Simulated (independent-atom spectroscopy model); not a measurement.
Calculated thin-foil intensities (RBEB ionisation, xraylib yields and rates) for an ideal detector. Only a fixed set of main lines is modelled (Kα, Kβ; from Sc Lℓ, Lη, Lα, Lβ1-4,6,15, Lγ1-3; from Gd Mα and Mβ, which are rough), and Siegbahn partners within 80 eV are merged at their weighted mean. Lines under 0.5 % are left out. Conditions: 100 keV beam, spectrum up to 10 keV.

Q: Which composition gives this spectrum?

| energy (keV) | relative intensity |
| --- | --- |
| 1.582 | 83.5 |
| 1.633 | 23.2 |
| 2.050 | 100.0 |
| 2.127 | 46.5 |
| 6.753 | 1.8 |
| 7.650 | 40.9 |
| 8.266 | 2.7 |
| 8.607 | 3.3 |
| 8.709 | 17.4 |
| 8.847 | 4.4 |
| 9.048 | 7.0 |
| 9.362 | 5.6 |
| 9.443 | 49.7 |
| 9.975 | 0.54 |

In this model the signal per atom, relative to the largest, is 1.00 for the peak at 1.582, 0.898 for the peak at 2.050.

A. Lu₂Pt
B. Lu₃Pt₄
C. LuPt₃
D. Lu₅Pt₃

A: B. Assignments: 1.582 Lu Mα1,2, 1.633 Lu Mβ, 2.050 Pt Mα1,2, 2.127 Pt Mβ, 6.753 Lu Lℓ, 7.650 Lu Lα1,2, 8.266 Pt Lℓ, 8.607 Lu Lβ4, 8.709 Lu Lβ1, 8.847 Lu Lβ3, 9.048 Lu Lβ2,15, 9.362 Pt Lα2, 9.443 Pt Lα1, 9.975 Pt Lη. Intensity over signal per atom gives Lu 83.5/1.00 ≈ 84, Pt 100.0/0.898 ≈ 110, in the ratio 3 : 4.
